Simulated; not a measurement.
Theory: DFT PBE, scalar-relativistic, plane waves, PAW. Settings: cutoff 420 eV, Γ-centred meshes spaced at most about 0.3 Å⁻¹, and about 0.25 Å⁻¹ or finer for metals (2π included), Gaussian smearing. No spin polarisation.

Each guess is relaxed in cell and atoms at zero pressure, on a coarse mesh first where it starts far from rest and then on a converged one. The steps can't lower the symmetry of the start, but it can rise. Energies are static (0 K, no zero-point motion).

Two unrelaxed guesses for AlZn2O:

A.

```cif
data_structure
_symmetry_space_group_name_H-M 'R-3m:H'
_symmetry_Int_Tables_number 166
_cell_length_a 3.2753
_cell_length_b 3.2753
_cell_length_c 16.9183
_cell_angle_alpha 90.000
_cell_angle_beta 90.000
_cell_angle_gamma 120.000
_cell_volume 157.17
loop_
_atom_site_label
_atom_site_type_symbol
_atom_site_symmetry_multiplicity
_atom_site_Wyckoff_symbol
_atom_site_fract_x
_atom_site_fract_y
_atom_site_fract_z
_atom_site_occupancy
Al1 Al 3 a 0.00000 0.00000 0.00000 1
Zn1 Zn 6 c 0.00000 0.00000 0.73498 1
O1 O 3 b 0.66667 0.33333 0.83333 1
```

B.

```cif
data_structure
_symmetry_space_group_name_H-M 'I-4m2'
_symmetry_Int_Tables_number 119
_cell_length_a 3.7152
_cell_length_b 3.7152
_cell_length_c 8.2394
_cell_angle_alpha 90.000
_cell_angle_beta 90.000
_cell_angle_gamma 90.000
_cell_volume 113.73
loop_
_atom_site_label
_atom_site_type_symbol
_atom_site_symmetry_multiplicity
_atom_site_Wyckoff_symbol
_atom_site_fract_x
_atom_site_fract_y
_atom_site_fract_z
_atom_site_occupancy
Al1 Al 2 a 0.00000 0.00000 0.00000 1
Zn1 Zn 2 c 0.00000 0.50000 0.25000 1
Zn2 Zn 2 b 0.50000 0.50000 0.00000 1
O1 O 2 d 0.50000 0.00000 0.25000 1
```

Question: Where do they end, and which end is lower?

Answer: A ends lower, by 0.53 eV/atom. A: R-3m at 13.1 Å³/atom → R-3m at 13.4 Å³/atom; B: I-4m2 at 14.2 Å³/atom → I-4m2 at 13.6 Å³/atom. Counting Al or Zn atoms around O (for each partner element, those within 1.25 times its shortest distance or 1.15 times the sum of covalent radii, where it is the nearest in units of that sum or under 1.3; the shortest distance is added where it exceeds 1.18 times the sum of covalent radii), the end of A has O 6 and the end of B has O 8 from 2.6 Å. End of A. Conventional cell: a = 3.028 Å, c = 20.290 Å. Around Al lie 6 Zn at 2.71 Å and 6 Al at 3.03 Å; Zn is surrounded by 3 O at 2.18 Å, 3 Al at 2.71 Å and 9 Zn at 3.03–3.15 Å; O has 6 Zn at 2.18 Å. End of B. Conventional cell: a = 3.689 Å, c = 8.018 Å. Al has 8 Zn at 2.61–2.72 Å and 4 O at 2.72 Å; around Zn on its first site lie 4 O at 2.61 Å, 4 Al at 2.72 Å and 4 Zn at 2.72 Å; O is surrounded by 8 Zn at 2.61–2.72 Å and 4 Al at 2.72 Å; 1 more site not described.

Ends held by symmetry can be saddle points. In R-3m, I-4m2 an odd number of electrons in the primitive cell allows no gap without spin; a larger cell or a magnetic state could open one.
